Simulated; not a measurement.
Input:

Input:
```yaml
crystal:
  lattice:
    - [3.3107340189, 0.0, 0.0]
    - [-1.6553670094, 2.8671797655, 0.0]
    - [0.0, 0.0, 5.3829]
  atoms:
    - { symbol: Al, position: [0.3333333333, 0.6666666667, 0.50716] }
    - { symbol: Zn, position: [0.6666666667, 0.3333333333, 0.99731] }
    - { symbol: O, position: [0.3333333333, 0.6666666667, 0.1086] }
    - { symbol: N, position: [0.6666666667, 0.3333333333, 0.63692] }
kpoints:
  mp_grid: { grid: [8, 8, 5] }
basis: { xc_grid: 2 }
hamiltonian:
  xc: pbesol
  pseudopotentials: { paw: { folder: ./paw }, kind: paw }
scf:
  occupations: { method: gaussian, width: 0.05 }
relax:
  f_tol: 0.02
  max_steps: 150
  cell: {}
output: { eigenvalues: true }
```

Output (shortened):

```
Pseudopotential: Al, paw, valence charge 3
Pseudopotential: Zn, paw, valence charge 12
Pseudopotential: O, paw, valence charge 6
Pseudopotential: N, paw, valence charge 5
Functional definition: PBEsol
Crystal: 4 atoms, lattice volume = 51.097 Å³
Basis set: ecut = 420 eV, 1001 PW (Γ), exchange–correlation on 48×48×72 points (8 copies of the dense FFT grid, shifted against one another)
Bands: 17, of which v1, the nominal top of the filled ones, is band 13 counted from 1 (12 counted from 0)
Symmetry: 6 space group operations
Space group: P3m1 (ITA 156), of the structure as read, at distance tolerance 3.7e-5 Å
k-points: 40 of 320 (time reversal used)
SCF 1 converged in 8 iterations: F = -4747.217431 eV  dr2 = 1.95e-8
relax step   1: F+E_penalty+E_count = -4747.21743122 eV  Δ(F+E_penalty+E_count) = +0.000e0 eV  max|allowed force component| = 3.090e0 eV/Å  Δτ_max = 0.0000 Å  P = -17.185 GPa  Ω = 51.097 Å³  (8 SCF iters, dr2 threshold 1.00e-7 eV, accepted)
Crystal: 4 atoms, lattice volume = 46.773 Å³
Basis set: ecut = 420 eV, 929 PW (Γ), exchange–correlation on 48×48×72 points (8 copies of the dense FFT grid, shifted against one another)
SCF 2 converged in 7 iterations: F = -4748.090214 eV  dr2 = 6.92e-8
relax step   2: F+E_penalty+E_count = -4748.09021444 eV  Δ(F+E_penalty+E_count) = -8.728e-1 eV  max|allowed force component| = 1.603e0 eV/Å  Δτ_max = 0.1242 Å  P = -9.290 GPa  Ω = 46.773 Å³  energy of the carried Pulay correction = +9.076e-3 eV  (7 SCF iters, …
Crystal: 4 atoms, lattice volume = 46.101 Å³
SCF 3 converged in 6 iterations: F = -4748.212058 eV  dr2 = 6.03e-8
relax step   3: F+E_penalty+E_count = -4748.21205830 eV  Δ(F+E_penalty+E_count) = -1.218e-1 eV  max|allowed force component| = 1.032e0 eV/Å  Δτ_max = 0.0467 Å  P = -7.476 GPa  Ω = 46.101 Å³  energy of the carried Pulay correction = +1.056e-2 eV  (6 SCF iters, …
Crystal: 4 atoms, lattice volume = 43.705 Å³
Basis set: ecut = 420 eV, 845 PW (Γ), exchange–correlation on 48×48×72 points (8 copies of the dense FFT grid, shifted against one another)
SCF 4 converged in 6 iterations: F = -4748.320159 eV  dr2 = 2.69e-7
relax step   4: F+E_penalty+E_count = -4748.32015893 eV  Δ(F+E_penalty+E_count) = -1.081e-1 eV  max|allowed force component| = 2.431e-1 eV/Å  Δτ_max = 0.0710 Å  P = +1.136 GPa  Ω = 43.705 Å³  energy of the carried Pulay correction = +1.602e-2 eV  (6 SCF …
Crystal: 4 atoms, lattice volume = 44.023 Å³
SCF 5 converged in 6 iterations: F = -4748.322082 eV  dr2 = 1.25e-8
relax step   5: F+E_penalty+E_count = -4748.32208162 eV  Δ(F+E_penalty+E_count) = -1.923e-3 eV  max|allowed force component| = 5.561e-2 eV/Å  Δτ_max = 0.0114 Å  P = -0.160 GPa  Ω = 44.023 Å³  energy of the carried Pulay correction = +1.528e-2 eV  (6 SCF …
Crystal: 4 atoms, lattice volume = 43.977 Å³
SCF 6 converged in 6 iterations: F = -4748.322362 eV  dr2 = 3.18e-10
relax step   6: F+E_penalty+E_count = -4748.32236206 eV  Δ(F+E_penalty+E_count) = -2.804e-4 eV  max|allowed force component| = 2.726e-3 eV/Å  Δτ_max = 0.0027 Å  P = +0.007 GPa  Ω = 43.977 Å³  energy of the carried Pulay correction = +1.538e-2 eV  (6 SCF …
Crystal: 4 atoms, lattice volume = 43.977 Å³
SCF 7 converged in 7 iterations: F = -4748.314211 eV  dr2 = 5.07e-12
relax step   7: F+E_penalty+E_count = -4748.31421073 eV  Δ(F+E_penalty+E_count) = +8.151e-3 eV  max|allowed force component| = 3.037e-3 eV/Å  Δτ_max = 0.0000 Å  P = -0.288 GPa  Ω = 43.977 Å³  stress off target by 3.04e-1 GPa  SCF on the basis re-selected at …
Crystal: 4 atoms, lattice volume = 43.897 Å³
SCF 8 converged in 6 iterations: F = -4748.314456 eV  dr2 = 3.88e-10
relax step   8: F+E_penalty+E_count = -4748.31445615 eV  Δ(F+E_penalty+E_count) = -2.454e-4 eV  max|allowed force component| = 6.184e-3 eV/Å  Δτ_max = 0.0006 Å  P = +0.042 GPa  Ω = 43.897 Å³  energy of the carried Pulay correction = +1.889e-4 eV  (6 SCF …
Crystal: 4 atoms, lattice volume = 43.906 Å³
SCF 9 converged in 6 iterations: F = -4748.314445 eV  dr2 = 3.65e-11
relax step   9: F+E_penalty+E_count = -4748.31444478 eV  Δ(F+E_penalty+E_count) = +1.137e-5 eV  max|allowed force component| = 1.646e-3 eV/Å  Δτ_max = 0.0006 Å  P = +0.000 GPa  Ω = 43.906 Å³  energy of the carried Pulay correction = +1.701e-4 eV  (6 SCF …
Crystal: 4 atoms, lattice volume = 43.906 Å³
SCF 10 converged in 7 iterations: F = -4748.314236 eV  dr2 = 5.20e-13
relax step  10: F+E_penalty+E_count = -4748.31423633 eV  Δ(F+E_penalty+E_count) = +2.085e-4 eV  max|allowed force component| = 1.652e-3 eV/Å  Δτ_max = 0.0000 Å  P = -0.004 GPa  Ω = 43.906 Å³  stress off target by 1.59e-2 GPa  SCF on the basis re-selected at …
SCF converged after 7 iterations
Free energy (F): -4748.314236 eV
Harris-Foulkes:  -4748.314236 eV  (|F-HF|=1.82e-12)
Internal energy: -4748.314236 eV  (E = F + TS)
E sigma→0 (E₀):  -4748.314236 eV
Fermi energy:    8.217926 eV
--- Per-component energies (eV) ---
  E_band       = 46.382705
  E_kinetic    = 471.236878
  E_local      = -2713.521063  (includes V_loc(G=0)·N_el)
  E_nonlocal   = 922.414694
  E_hartree    = 1051.865669
  E_xc         = -245.865211
  E_vxc        = -247.865326  (∫ρ·V_xc dr)
  E_paw        = -2599.018320  (= ΣΔE_a)
  E_vpaw       = -489.615222  (= ΣTr[D̂ρ^β])
  E_aug_tail   = 0.001435  (compensation charges beyond the density's cutoff)
  E_ewald      = -1636.308200
  E_core_change = 0.879882  (= ΣΔE_core)
  E_smearing   =  0.000000  (= −TS)
  E_closure    =  0.000000  (closes the sum)
  Σ components = -4748.314236   (vs F -4748.314236, Δ=0.00e0)
--- Forces (eV/Å), atoms counted from 1 ---
  atom   1  Al     0.00000000     0.00000000    -0.00117440
  atom   2  Zn     0.00000000     0.00000000    -0.00108916
  atom   3  O      0.00000000     0.00000000     0.00060003
  atom   4  N      0.00000000     0.00000000     0.00164760
  max |Σ_I F_I| component: 1.59e-5 eV/Å
--- Stress (GPa, compression-positive) ---
        0.002032       0.000000       0.000000
        0.000000       0.002032       0.000000
        0.000000       0.000000      -0.015921
  P = ⅓ Tr σ = -0.0040 GPa (-0.040 kbar)
--- Band table (eV; the first three rows and the last of 40) ---
  k-point 0: bands = ["-10.8542", "-6.5661", "0.8584", "1.6879", "1.6879", "2.4354", "2.6185", "2.6185", "6.2431", "6.2431", "6.7473", "7.0979", "7.0979", "9.3371", "13.7815", "16.6395", "18.9018"]
  k-point 1: bands = ["-10.8347", "-6.6288", "0.9214", "1.6863", "1.6863", "2.6131", "2.6131", "2.6287", "6.0818", "6.3119", "6.3119", "7.0374", "7.0374", "10.1319", "13.5922", "16.6487", "18.8615"]
  k-point 2: bands = ["-10.8023", "-6.7289", "1.0108", "1.6837", "1.6837", "2.6045", "2.6045", "3.0866", "5.1421", "6.4596", "6.4596", "6.9032", "6.9032", "11.4807", "12.9451", "16.7641", "18.4167"]
  k-point 39: bands = ["-10.1527", "-5.2401", "1.2427", "1.5710", "1.9284", "2.4153", "2.5980", "2.9135", "3.3108", "4.0192", "4.7279", "5.3673", "6.7638", "13.5687", "14.5200", "15.3021", "15.9825"]
--- Relaxed structure (8 steps of the walk, 8 accepted, 2 SCFs on fresh bases) ---
  F+E_penalty+E_count = -4748.31423633 eV   max|allowed force component| = 1.652e-3 eV/Å   (the final SCF, on the basis selected at the relaxed cell)
  cell:  # Å, volume = 43.9055 Å³
    - [3.1384964979285206, -2.7365747527963344e-11, 1.0172218540271485e-17]
    - [-1.569248248940561, 2.7180176969082765, 0.0]
    - [1.6538941173922805e-17, 9.548762138875719e-18, 5.146894198498374]
  atoms:
    - { symbol: Al, position: [0.33333333333333337, 0.6666666666666667, 0.504829519889602] }
    - { symbol: Zn, position: [0.6666666666666666, 0.3333333333333333, 0.9873303454027018] }
    - { symbol: O, position: [0.33333333333333337, 0.6666666666666667, 0.1510257220112913] }
    - { symbol: N, position: [0.6666666666666666, 0.3333333333333333, 0.6068044126964048] }
```

Cost: around 50 core-seconds (rough) on shared cores.

The start of the workflow was typed in or built on a structure type; neither database checked (COD, Materials Project) lists it. Whether it is the stable phase at ambient conditions was not checked. Symmetry was held in the PBEsol relaxation; its stability against distortions is not shown here.

Potentials: the earlier of the program's two PAW sets. The files were generated under PBE; for other functionals the program regenerates the frozen cores, and for LDA and PBEsol the local potential too.

The program is a plane-wave DFT code.
